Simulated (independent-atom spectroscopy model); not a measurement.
# Nd₄Sn₈Ir: ion backscattering

Material: Nd₄Sn₈Ir, density 7.99 g/cm³ (from a DFT-relaxed cell). Simulated ion backscattering from a thin film (Rutherford cross sections with L'Ecuyer screening, mean atomic weights, no energy loss or resonances); ideal resolution, and atoms about as light as the ion give no peak.

Input settings:

```yaml
task: "rbs"
elements: ["Nd", "Sn", "Ir"]
counts: [4, 8, 1]
density: 7.99   # g/cm^3
ion: "Li"
ion_energy: 3.0   # MeV
scattering_angle: 160   # deg
```

Conditions: 3 MeV ⁷Li ions, scattering angle 160°.

```tsv
energy (keV)	assignment	relative intensity	kinematic factor	cross section (b/sr)
2385	Sn	100.0	0.7949	3.39
2484	Nd	72.0	0.8279	4.88
2604	Ir	29.6	0.8679	8.01
```

Question: How do the shares of the listed intensity compare with the atomic fractions?

Answer: Sn: 49.6 % of the intensity, 61.5 % of the atoms; Nd: 35.7 % of the intensity, 30.8 % of the atoms; Ir: 14.7 % of the intensity, 7.7 % of the atoms. The Rutherford cross section grows roughly as Z².
